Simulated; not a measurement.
An input:

Input:
```yaml
crystal:
  lattice:
    - [7.1906445994, 0.0, 0.0]
    - [0.0, 7.1906445994, 0.0]
    - [0.0, 0.0, 4.212800431]
  atoms:
    - { symbol: Y, position: [0.6789187112, 0.1789187112, 0.5] }
    - { symbol: Y, position: [0.3210812888, 0.8210812888, 0.5] }
    - { symbol: Y, position: [0.8210812888, 0.6789187112, 0.5] }
    - { symbol: Y, position: [0.1789187112, 0.3210812888, 0.5] }
    - { symbol: Mg, position: [0.0, 0.0, 0.0] }
    - { symbol: Mg, position: [0.5, 0.5, 0.0] }
    - { symbol: Si, position: [0.1172057654, 0.6172057654, 0.0] }
    - { symbol: Si, position: [0.8827942346, 0.3827942346, 0.0] }
    - { symbol: Si, position: [0.3827942346, 0.1172057654, 0.0] }
    - { symbol: Si, position: [0.6172057654, 0.8827942346, 0.0] }
kpoints:
  mp_grid: { grid: [6, 6, 10] }
hamiltonian:
  xc: r2scan
  pseudopotentials: { paw: { folder: ./paw }, kind: paw }
scf:
  occupations: { method: gaussian, width: 0.05 }
relax:
  f_tol: 0.01
  max_steps: 60
  cell: { stress_tol: 0.008 }
output: { eigenvalues: true }
```

Task: How many symmetry operations and irreducible k-points will the run report?

Result: 16 operations, 60 of 360 k-points.

Task: With a cutoff of 500 eV, how many plane waves at Γ?

Result: 5535.

It took very roughly 4 core-minutes on shared server cores.

Space group P4/mbm. The first step of the workflow began from a Materials Project structure, measured or hypothetical; the Crystallography Open Database copy checked does not list it. Whether it is the stable phase at ambient conditions was not checked. The cell was relaxed with r²SCAN under the symmetry of its start; its stability against distortions is not shown here. No spin polarisation was allowed.

Potentials: the earlier of the program's two PAW sets. The files were generated under PBE; for other functionals the program regenerates the frozen cores, and for LDA and PBEsol the local potential too.

The program is a plane-wave DFT code.
